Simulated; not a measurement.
**SrCaI2: balancing the decomposition**

All numbers below come from DFT PBE, scalar-relativistic, plane waves, PAW. Settings: cutoff 420 eV, Γ-centred meshes spaced at most about 0.3 Å⁻¹, and about 0.25 Å⁻¹ or finer for metals (2π included), Gaussian smearing. No spin polarisation.

Energies over the elements count from the elements' standard structures at the same level, with no fitted energy shifts.

Temperature and zero-point effects are left out. Spin–orbit coupling, which can matter for I, is left out. A magnetic state wasn't ruled out in cells without spin, among them SrCaI2 P4/mmm. The reference form of I is held partly by dispersion forces, which this level lacks.

A trial structure of SrCaI2 (reached from: Sr between sheets of the NdI2 type, stage 1; relaxed: space group P4/mmm (No. 123), a = 4.093 Å, c = 8.142 Å) has a formation energy of -0.904 eV/atom. At its composition the lowest mixture among the elements and 7 reference phases computed alike (others may be missing) consists of these:

```
      phase   source  ΔE_f (eV/atom)
 Ca (solid)  element           0.000
SrI2 (Pnma)      COD          -1.718
```

**Question.** Write the balanced decomposition and find its energy per atom, per formula unit and per mole of formula units.

**Answer.** Balancing Sr, Ca and I gives SrCaI2 → Ca + SrI2. The left side holds 4 atoms, and the products take 1/4 (Ca) and 3/4 (SrI2) of them. The mixture therefore lies at 1/4 × (0.000) + 3/4 × (-1.718) = -1.289 eV/atom. The reaction energy is -1.289 − (-0.904) = -0.385 eV/atom. Times 4 atoms that is -1.540 eV per SrCaI2, and times 96.485 it is -149 kJ per mole of SrCaI2. Decomposition is downhill, so the trial structure is unstable against this mixture.
